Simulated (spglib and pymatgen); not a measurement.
Film: HfCo, Pm-3m (No. 221), a = b = c = 3.1631 Å, α = β = γ = 90.00°.

Substrate: AlN, P6₃mc (No. 186), a = b = 3.1286 Å, c = 5.0170 Å, α = β = 90.00°, γ = 120.00°; face (001).

Problem. How well do low-index faces of HfCo match AlN (001)? Give a small common cell within about 3 % in length and 1 % in angle.

Solution. One answer among several that fit: lattice matching after Zur and McGill, cells up to 250 Å², about 3 % in length and 1 % in angle, strain as put on the film; geometry alone, chemistry at the interface ignored.

| film face | film meshes | substrate meshes | area (Å²) | side 1 (Å) | side 2 (Å) | angle (°) | strain 1 (%) | strain 2 (%) |
|---|---|---|---|---|---|---|---|---|
| (001) | 5 | 6 | 50.9 | 3.13 | 16.26 | 90.0 | -1.1 | +2.8 |
| (110) | 6 | 10 | 84.8 | 3.13 | 27.09 | 90.0 | -1.1 | +0.9 |
| (111) | 9 | 19 | 161.1 | 13.64 | 13.64 | 60.0 | +1.6 | +1.6 |
| (211) | 5 | 14 | 118.7 | 5.42 | 21.90 | 90.0 | -1.1 | -2.1 |

AlN: Structure: Materials Project mp-661, relaxed with DFT.

The structure is the DFT-relaxed one (GGA, GGA+U or r2SCAN) of Materials Project entry mp-2027. By spglib and pymatgen, symprec 0.01 Å.
